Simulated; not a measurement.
## Property card for K2Sn2O3

K₂Sn₂O₃:
```xyz
14
Lattice="-4.1801 4.1801 4.1801 4.1801 -4.1801 4.1801 4.1801 4.1801 -4.1801" Properties=species:S:1:pos:R:3 pbc="T T T"
K      2.0134    -2.0134     2.1668
K      2.1668     2.0134    -2.0134
K      2.0134     2.0134     2.0134
K     -2.0134     2.1668     2.0134
Sn     0.0426     0.0426     0.0426
Sn    -0.0426     4.1375     0.0426
Sn     0.0426    -0.0426     4.1375
Sn     4.1375     0.0426    -0.0426
O     -2.0901     4.0405     4.1801
O      2.0901     0.1396     4.1801
O      4.1801    -2.0901     4.0405
O      4.1801     2.0901     0.1396
O      4.0405     4.1801    -2.0901
O      0.1396     4.1801     2.0901
```

Space group I2_13 (No. 199); conventional cell a = b = c = 8.3603 Å, α = β = γ = 90.00°.

Method: plane-wave PAW r²SCAN. The cell and atoms are relaxed at this level. Other levels are named where they apply.

### Cell and energy

| Property | Result |
|---|---|
| Volume per atom | 20.87 Å³ |
| Density | 4.13 g/cm³ |
| Formation energy from the elements (no fitted shifts) | -152 kJ/mol of atoms |

### Electronic structure

| Property | Value |
|---|---|
| Band gap | 1.50 eV (indirect) |
| Valence-band maximum | at H |
| Conduction-band minimum | on the Γ–H line, 84 % of the way from Γ (6 equivalent valleys) |
| Smallest direct gap on the standard path | 1.54 eV |
| Electron effective mass | 0.48, 0.54, 1.8 mₑ (principal values) |
| Hole effective mass | 0.25 mₑ (isotropic) |
| HSE06 gap on the r²SCAN cell | 1.86 eV |
| Gap with spin–orbit coupling | 1.39 eV |

### Mechanics

| Property | Value |
|---|---|
| Bulk modulus (Birch–Murnaghan fit) | 26.1 GPa |
| Pressure derivative B′ | 5.6 |
| Elastic constants (relaxed ions, GPa) | C11 = 48.7, C12 = 15.5, C44 = 20.8 |
| Mechanical stability | stable (all eigenvalues of C positive) |
| Hill bulk and shear moduli | 26.6 and 19.0 GPa |
| Young's modulus | 46.1 GPa |
| Poisson's ratio | 0.21 |
| Debye temperature from the elastic constants | 256 K |
| Piezoelectric stress constants (proper, relaxed ions, C/m²) | e14 = e25 = e36 = 0.04 |

### Charges

| Property | Value |
|---|---|
| Bader charges | K +0.82, Sn +1.25, O -1.38 e |

The workflow started from a Materials Project entry (that database holds measured and hypothetical structures alike); the Crystallography Open Database copy checked does not list it. COD files the formula under space group No. 166. Whether it is the stable phase at ambient conditions was not checked. The r²SCAN relaxation kept the symmetry of its start; whether a distortion lowers the energy is not shown. Signs of piezoelectric constants follow the polarity of the cell as given. The references are the lowest solids computed at this level, not always the standard phases (solids in place of the gases). Scalar-relativistic: spin–orbit coupling is off unless named, which matters more the heavier the elements.

Potentials: the earlier of the program's two PAW sets.
